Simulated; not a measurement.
A slice through TiO₂ (anatase). The slice is one period of a (100) plane (indices of the conventional cell) through atoms, with edges u (3.74 Å) and v (9.46 Å, at 90° to u); positions are given as fractions (u, v).

Level of theory: LDA (plane waves to 420 eV, PAW, scalar-relativistic). k mesh 12×12×12. These are valence fields of a PAW run, semicore shells included where kept as valence: close to a nucleus they are smooth pseudo fields. The relaxation of TiO2 began in C2/c and ended in this group. TiO2 is run without spin polarisation. TiO2 was relaxed with its symmetry unable to fall.

```
|%%##==::    ::==##|
|**++--..    ..--++|
|**++--::----::--++|
|@@%%++==++++==++%%|
|@@@@****%%%%****@@|
|@@%%++##@@@@##++%%|
|**++==**%%%%**==++|
|**++====****====++|
|%%##++==****==++##|
|@@%%**##@@@@##**%%|
|%%##++%%@@@@%%++##|
|++++==**@@@@**==++|
|--::::==****==::::|
|  ..::==****==::..|
|  ..--**%%%%**--..|
|  ..--##@@@@##--..|
|  ..--**%%%%**--..|
|    ::==++++==::  |
|      ::::::::    |
|                  |
|--::..        ..::|
|++++--..    ..--++|
|%%##==::    ::==##|
|@@%%++::    ::++%%|
```
Scale: ten equal steps from -1.72 (start of ' ') to 1.00 (end of '@'), in the order ' .:-=+*#%@'. Values: log₁₀ of the valence density in e/Å³. The map has 9 points along u (two characters each, u = 0 at the left) and 24 along v (v = 0 in the bottom row). The scale is logarithmic, as a density can span decades between atoms and voids.

### Question
Where are the atoms on this slice, and which are they?

### Answer
Ti at (0.00, 0.79); Ti at (0.50, 0.54); O at (0.00, 0.00); O at (0.50, 0.33); O at (0.00, 0.58); O at (0.50, 0.75).
